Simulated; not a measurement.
A run. Input:

Input:
```yaml
crystal:
  lattice:
    - [2.942028, 0.0, 0.0]
    - [0.0, 2.942028, 0.0]
    - [0.0, 0.0, 2.942028]
  atoms:
    - { symbol: Al, position: [0.0, 0.0, 0.0], spin: 0.0 }
    - { symbol: Co, position: [0.5, 0.5, 0.5], spin: 3.0 }
kpoints:
  mp_grid: { grid: [11, 11, 11] }
hamiltonian:
  xc: r2scan
  pseudopotentials: { kind: paw }
magnetization: { spin_polarized: true }
scf:
  occupations: { method: gaussian, width: 0.1 }
relax:
  f_tol: 0.02
  max_steps: 150
  cell: {}
output: { eigenvalues: true, populations: true }
```

Output (shortened):

```
Pseudopotential: Al, paw, valence charge 3
Pseudopotential: Co, paw, valence charge 17
Functional definition: r2SCAN
Crystal: 2 atoms, lattice volume = 25.465 Å³
Basis set: ecut = 500 eV, 619 PW (Γ), exchange–correlation on 96×96×96 points (64 copies of the dense FFT grid, shifted against one another)
Bands: 16, of which v1, the nominal top of the filled ones, is band 10 counted from 1 (9 counted from 0)
Symmetry: 48 space group operations
Space group: Pm-3m (ITA 221), of the structure as read, at distance tolerance 2.9e-5 Å
k-points: 56 of 1331
Starting moments: Σ|m| = 3 μB on 1 of 2 sites
Mixer restart at iter 1: flushing history
Mixer restart at iter 3: flushing history
Mixer restart at iter 24: flushing history
WARN: the net moment that the starting moments add up to was not kept …
SCF 1 converged in 35 iterations: F = -5672.837299 eV  dr2 = 4.65e-12
relax step   1: F+E_penalty+E_count = -5672.83729931 eV  Δ(F+E_penalty+E_count) = +0.000e0 eV  max|allowed force component| = 0.0 eV/Å  Δτ_max = 0.0000 Å  P = -17.949 GPa  Ω = 25.465 Å³  (35 SCF iters, dr2 threshold 1.00e-7 eV, accepted)
Crystal: 2 atoms, lattice volume = 23.344 Å³
Starting moments: Σ|m| = 3 μB on 1 of 2 sites; this step starts from the density that it was given
the net moment that the starting moments add up to was not kept …
SCF 2 converged in 15 iterations: F = -5673.004683 eV  dr2 = 7.64e-9
relax step   2: F+E_penalty+E_count = -5673.00468261 eV  Δ(F+E_penalty+E_count) = -1.674e-1 eV  max|allowed force component| = 0.0 eV/Å  Δτ_max = 0.0000 Å  P = -6.247 GPa  Ω = 23.344 Å³  energy of the carried Pulay correction = +8.938e-4 eV  (15 SCF iters, …
Crystal: 2 atoms, lattice volume = 22.351 Å³
Basis set: ecut = 500 eV, 587 PW (Γ), exchange–correlation on 96×96×96 points (64 copies of the dense FFT grid, shifted against one another)
WARN: the starting moments were not kept: the SCF closed with an absolute magnetisation of 6.3e-5 μB, where they sum to 3 μB in size (1 site) …
SCF 3 converged in 36 iterations: F = -5673.022294 eV  dr2 = 4.79e-10
relax step   3: F+E_penalty+E_count = -5673.02229419 eV  Δ(F+E_penalty+E_count) = -1.761e-2 eV  max|allowed force component| = 0.0 eV/Å  Δτ_max = 0.0000 Å  P = +1.379 GPa  Ω = 22.351 Å³  energy of the carried Pulay correction = +1.340e-3 eV  (36 SCF iters, …
Crystal: 2 atoms, lattice volume = 22.516 Å³
the starting moments were not kept: the SCF closed with an absolute magnetisation of 4.7e-5 μB, where they sum to 3 μB in size (1 site) …
SCF 4 converged in 16 iterations: F = -5673.022873 eV  dr2 = 5.66e-10
relax step   4: F+E_penalty+E_count = -5673.02287319 eV  Δ(F+E_penalty+E_count) = -5.790e-4 eV  max|allowed force component| = 0.0 eV/Å  Δτ_max = 0.0000 Å  P = -0.097 GPa  Ω = 22.516 Å³  energy of the carried Pulay correction = +1.264e-3 eV  (16 SCF iters, …
Crystal: 2 atoms, lattice volume = 22.505 Å³
the starting moments were not kept: the SCF closed with an absolute magnetisation of 5.6e-5 μB, where they sum to 3 μB in size (1 site) …
SCF 5 converged in 9 iterations: F = -5673.022881 eV  dr2 = 5.62e-9
relax step   5: F+E_penalty+E_count = -5673.02288146 eV  Δ(F+E_penalty+E_count) = -8.269e-6 eV  max|allowed force component| = 0.0 eV/Å  Δτ_max = 0.0000 Å  P = -0.001 GPa  Ω = 22.505 Å³  energy of the carried Pulay correction = +1.269e-3 eV  (9 SCF iters, dr2 …
Crystal: 2 atoms, lattice volume = 22.505 Å³
the starting moments were not kept: the SCF closed with an absolute magnetisation of 1.6e-5 μB, where they sum to 3 μB in size (1 site) …
SCF 6 converged in 14 iterations: F = -5673.022136 eV  dr2 = 1.62e-11
relax step   6: F+E_penalty+E_count = -5673.02213554 eV  Δ(F+E_penalty+E_count) = +7.459e-4 eV  max|allowed force component| = 0.0 eV/Å  Δτ_max = 0.0000 Å  P = -0.055 GPa  Ω = 22.505 Å³  stress off target by 5.46e-2 GPa  SCF on the basis re-selected at this …
Crystal: 2 atoms, lattice volume = 22.499 Å³
the starting moments were not kept: the SCF closed with an absolute magnetisation of 5.5e-5 μB, where they sum to 3 μB in size (1 site) …
SCF 7 converged in 8 iterations: F = -5673.022139 eV  dr2 = 4.54e-9
relax step   7: F+E_penalty+E_count = -5673.02213910 eV  Δ(F+E_penalty+E_count) = -3.564e-6 eV  max|allowed force component| = 0.0 eV/Å  Δτ_max = 0.0000 Å  P = +0.000 GPa  Ω = 22.499 Å³  energy of the carried Pulay correction = +2.515e-6 eV  (8 SCF iters, dr2 …
Crystal: 2 atoms, lattice volume = 22.499 Å³
the starting moments were not kept: the SCF closed with an absolute magnetisation of 5.4e-6 μB, where they sum to 3 μB in size (1 site) …
SCF 8 converged in 14 iterations: F = -5673.022131 eV  dr2 = 6.25e-12
relax step   8: F+E_penalty+E_count = -5673.02213064 eV  Δ(F+E_penalty+E_count) = +8.459e-6 eV  max|allowed force component| = 0.0 eV/Å  Δτ_max = 0.0000 Å  P =  0.000 GPa  Ω = 22.499 Å³  stress off target by 3.16e-4 GPa  SCF on the basis re-selected at this …
the relaxation's final electronic state is not compared with the one that a single-point calculation of its input finds at the relaxed geometry …
SCF converged after 14 iterations
Stability not checked (another_mixer)
Magnetization: 0.0000 μB (10.0000 up, 10.0000 down)
Absolute magnetization: 0.0000 μB (∫|ρ↑−ρ↓|, with the PAW one-centre terms)
Spin contamination: 0.0000 ħ² per cell (⟨S²⟩ above its minimum at these occupations)
Per-site moments (μB) at R_I (Å): [(-3.4202118141631874e-7, 1.008495903891821), (3.918497212785729e-6, 1.008495903891821)]
Free energy (F): -5673.022131 eV
Harris-Foulkes:  -5673.022131 eV  (|F-HF|=4.55e-12)
Internal energy: -5673.019121 eV  (E = F + TS)
E sigma→0 (E₀):  -5673.020626 eV
Entropy (-TS):   -0.003010 eV (-1.505 meV/atom)
Fermi energy:    14.904092 eV
--- Per-component energies (eV) ---
  E_band       = -300.084384
  E_kinetic    = 485.441526
  E_local      = -3640.498689  (includes V_loc(G=0)·N_el)
  E_nonlocal   = 468.144616
  E_hartree    = 1575.934686
  E_xc         = -196.846803
  E_vxc        = -265.127755  (∫ρ·V_xc dr)
  E_paw        = -1999.855294  (= ΣΔE_a)
  E_vpaw       = -516.376580  (= ΣTr[D̂ρ^β])
  E_aug_tail   = 0.000033  (compensation charges beyond the density's cutoff)
  E_vtau       = 16.462893  (kinetic-family band-sum trace: ∫τ·v_τ [+ j·A + Jᵃ·Aᵃ] dr)
  E_ewald      = -2364.983882
  E_core_change = -0.355314  (= ΣΔE_core)
  E_smearing   = -0.003010  (= −TS)
  E_closure    =  0.000000  (closes the sum)
  Σ components = -5673.022131   (vs F -5673.022131, Δ=0.00e0)
--- Forces (eV/Å), atoms counted from 1 ---
  atom   1  Al     0.00000000     0.00000000     0.00000000
  atom   2  Co     0.00000000     0.00000000     0.00000000
  max |Σ_I F_I| component: 0.0 eV/Å
--- Stress (GPa, compression-positive) ---
       -0.000316       0.000000       0.000000
        0.000000      -0.000316       0.000000
        0.000000       0.000000      -0.000316
  P = ⅓ Tr σ = -0.0003 GPa (-0.003 kbar)
--- Band table (eV; the first three rows and the last of 112) ---
  k-point 0 ↑: bands = ["-83.4774", "-45.3173", "-45.3173", "-45.3173", "2.9560", "11.7002", "11.7002", "13.7902", "13.7902", "13.7902", "21.3419", "21.3419", "21.3419", "24.0217", "24.0217", "31.8509"]
  k-point 1 ↑: bands = ["-83.4771", "-45.3213", "-45.3170", "-45.3170", "3.1245", "11.6759", "11.7495", "13.7025", "13.7025", "13.7995", "19.8828", "21.5721", "21.5721", "23.9963", "25.3877", "32.3640"]
  k-point 2 ↑: bands = ["-83.4763", "-45.3321", "-45.3161", "-45.3161", "3.6248", "11.5205", "11.8850", "13.4822", "13.4822", "13.8246", "17.8319", "22.2214", "22.2214", "23.9220", "27.1531", "33.8757"]
  k-point 55 ↓: bands = ["-83.4671", "-45.3568", "-45.3568", "-45.3568", "10.3606", "10.5331", "10.5331", "14.6115", "14.6115", "16.3618", "17.2949", "17.2949", "19.8385", "20.7454", "20.7454", "21.5668"]
--- Relaxed structure (6 steps of the walk, 6 accepted, 2 SCFs on fresh bases) ---
  F+E_penalty+E_count = -5673.02213064 eV   max|allowed force component| = 0.0 eV/Å   (the final SCF, on the basis selected at the relaxed cell)
  cell:  # Å, volume = 22.4988 Å³
    - [2.823056395580984, 0.0, 0.0]
    - [0.0, 2.823056395580984, 0.0]
    - [0.0, 0.0, 2.823056395580984]
  atoms:
    - { symbol: Al, position: [0.0, -4.031215182265125e-48, 0.0] }
    - { symbol: Co, position: [0.49999999999999994, 0.49999999999999994, 0.49999999999999994] }
--- Löwdin populations: 2 sites ---
  site symbol       q [e]    m [muB]
     0     Al      3.1912     0.0000
     1     Co     16.6133     0.0000
  spilling = 0.009775 (of n_electrons = 20.000000)
```

Cost: roughly 100 core-seconds on shared cores.

Space group Pm-3m (CsCl type). The r²SCAN relaxation kept the symmetry of its start. It started from a moment on Co but lost it, so the relaxed cell is that of the non-magnetic state. Of 3 collinear starts compared afterwards at this geometry, an antiferromagnetic order in a doubled cell came out lowest in energy, so the non-magnetic state is not the ground state at this level. For itinerant 3d metals, meta-GGAs of the SCAN family and hybrids are commonly reported to give too large moments.

Potentials: the later of the program's two PAW sets.

The program is a plane-wave DFT code.
